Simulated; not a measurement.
Ti3C2Te2:
```yaml
crystal:
  lattice:
    - [3.23290, 0.00000, 0.00000]
    - [-1.61645, 2.79977, 0.00000]
    - [0.00000, 0.00000, 44.00000]
  atoms:
    - { symbol: Ti, position: [0.33333, 0.66667, 0.44789] }
    - { symbol: C, position: [0.66667, 0.33333, 0.47113] }
    - { symbol: Ti, position: [0.00000, 0.00000, 0.50000] }
    - { symbol: C, position: [0.33333, 0.66667, 0.52887] }
    - { symbol: Ti, position: [0.66667, 0.33333, 0.55211] }
    - { symbol: Te, position: [0.00000, 0.00000, 0.60163] }
    - { symbol: Te, position: [0.00000, 0.00000, 0.39837] }
```
Free-standing layer in the xy plane with vacuum along z and no interaction between images.

Relaxed with PBE. Special points in fractions of this cell's reciprocal vectors: Γ (0.000, 0.000, 0.000); M (0.500, 0.000, 0.000); K (0.333, 0.333, 0.000).

List the band energies nearest the Fermi level at these points for PBE with spin–orbit coupling (plane waves, PAW).

In eV from the Fermi level; about four levels below and three above (degenerate sets whole), none deeper than 8.9 eV; points with the same levels are listed once.

```tsv
k	below	above
Γ	-2.05 -2.05 -2.01 -2.01	0.12 0.12 0.13 0.13
M	-1.58 -1.58 -0.05 -0.05	0.14 0.14 1.33 1.33
K	-2.34 -2.34 -2.29 -2.29	0.66 0.66 0.69 0.69
```

Space group P-3m1. The layer was typed in or built on a layer type; whether it exists free-standing was not checked. The cell was relaxed with PBE under the symmetry of its start; its stability against distortions is not shown here. No spin polarisation was allowed.

Potentials: the later of the program's two PAW sets.
